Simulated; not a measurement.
## Bi2VTe4 as a free-standing sheet: computed properties

Bi2VTe4:
```xyz
7
Lattice="4.2965 0.0000 0.0000 -2.1483 3.7209 0.0000 0.0000 0.0000 48.0000" Properties=species:S:1:pos:R:3 pbc="T T F"
Te     0.0000     0.0000    29.3718
Bi     2.1483     1.2403    20.3593
Te     2.1483     1.2403    25.4769
Bi     0.0000     2.4806    27.6407
Te     0.0000     2.4806    22.5231
V      0.0000     0.0000    24.0000
Te     0.0000     0.0000    18.6282
```
The run is spin-polarised; directions of the spins, atom by atom: 0 0 0 0 0 ↑ 0.
Free-standing layer in the xy plane with vacuum along z and no interaction between images.

Method: the unnamed program at the r²SCAN+D4 level (PAW). Lattice and atoms are relaxed at this level; other levels are named.

Structure:

| Quantity | Value |
|---|---|
| In-plane lattice | a = 4.297 Å |
| Distance between the outermost nuclei | 10.74 Å |

Electronic structure:

| Item | Value |
|---|---|
| Band gap | 0.70 eV (indirect) |
| Valence-band maximum | off the standard path, at k = (-0.010, 0.156, 0.000) |
| Conduction-band minimum | on the Γ–M line, 15 % of the way from Γ |
| Ionisation potential (Kohn–Sham) | 4.55 eV |
| Electron affinity (Kohn–Sham) | 3.85 eV |
| Electron effective mass, in the valley on the Γ–M line, 15 % of the way from Γ | 0.14 along x, 0.15 along y (mₑ) |

Magnetism:

| Quantity | Result |
|---|---|
| Magnetic order | ferromagnetic |
| Net moment | 0.43 μB per atom |

Charges:

| Item | Result |
|---|---|
| Bader charges | Te -0.89 to -0.45, Bi +0.82, V +1.06 e |

Space group P-3m1 (MnBi2Te4-type). The layer was typed in or built on a layer type; whether it exists free-standing was not checked. The cell was relaxed with r²SCAN+D4 under the symmetry of its start; whether a distortion lowers the energy is not shown. The final state is ferromagnetic, the only order run, not a proven ground state. The cell computed holds one magnetic atom, so no antiferromagnetic order was within reach. Other orbital occupations within this spin state were not tried. No Hubbard U is applied. Scalar-relativistic: spin–orbit coupling is off unless named, which matters more the heavier the elements.

Potentials: the later of the program's two PAW sets.
